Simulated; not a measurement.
Rb2WO2F4 in space group C2/m (No. 12; Rb on 4i, W on 2a, O on 4i, F on 8j) at seven volumes, the unnamed program at the r²SCAN level (PAW), shape and atoms relaxed at each. One row is withheld.

```json
[
 {"V (Å³/atom)": "15.205", "P (GPa)": "3.56", "gap on the k-mesh (eV)": "2.83"},
 {"V (Å³/atom)": "15.707", "P (GPa)": "2.13", "gap on the k-mesh (eV)": "2.84"},
 {"V (Å³/atom)": "16.208", "P (GPa)": "?", "gap on the k-mesh (eV)": "?"},
 {"V (Å³/atom)": "16.709", "P (GPa)": "-0.01", "gap on the k-mesh (eV)": "2.87"},
 {"V (Å³/atom)": "17.211", "P (GPa)": "-0.78", "gap on the k-mesh (eV)": "2.87"},
 {"V (Å³/atom)": "17.712", "P (GPa)": "-1.38", "gap on the k-mesh (eV)": "2.88"},
 {"V (Å³/atom)": "18.213", "P (GPa)": "-1.83", "gap on the k-mesh (eV)": "2.89"}
]
```

**Question.** Fit the shown pressures and predict the withheld one.

**Answer.** P = (3/2)B₀(x^(7/2) − x^(5/2))[1 + (3/4)(B′ − 4)(x − 1)] with x = (V₀/V)^(2/3). Least squares on the six rows gives V₀ = 16.703 Å³/atom, B₀ = 28.2 GPa, B′ = 6.42. At V = 16.208, x = 1.0203 and P = 0.93 GPa. The run itself gave 0.96 GPa.

**Question.** Do the same for the gap.

**Answer.** A parabola in y = ln(V/V₀) gives E_g = 2.86 + (0.3)y + (-1)y² eV; at y = -0.0301 that is 2.85 eV. The run gave 2.86 eV.

The first step of the workflow began from a Materials Project structure, measured or hypothetical; the Crystallography Open Database copy checked does not list it. Whether it is the stable phase at ambient conditions was not checked. The cell was relaxed with r²SCAN under the symmetry of its start; whether a distortion lowers the energy is not shown. The run is not spin-polarised. No Hubbard U is applied. Scalar-relativistic: spin–orbit coupling is off unless named, which matters more the heavier the elements.

Potentials: the later of the program's two PAW sets.
